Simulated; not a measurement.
W (bcc (W type)), relaxed and computed with several functionals (plane waves, PAW). Much of their spread follows the volume that each gives.

```
functional  V (Å³/atom)  B₀ by P(V) fit (GPa)
----------  -----------  --------------------
PBE+D3(BJ)        15.77                   320
PBE               16.13                   304
LDA               15.42                   335
r²SCAN+D4         15.81                   324
r²SCAN            15.90                     ?
PBEsol            15.69                   324
```

Task: Fit a straight line to ln B₀ against ln V and predict the withheld value.

Result: Least squares on the 5 shown rows: ln B₀ = -2.11 × ln V + (11.591), with a scatter of 1 %. For r²SCAN this gives 315. The run itself gave 319, slightly further off than the scatter.

All cells were relaxed under the symmetry of their starts (and spin orders); stability against distortions was not tested throughout. Rows with no word on spin ran without spin polarisation. Spin–orbit coupling is left out wherever it is not named.

Potentials: the later of the program's two PAW sets.

The program is a plane-wave DFT code.
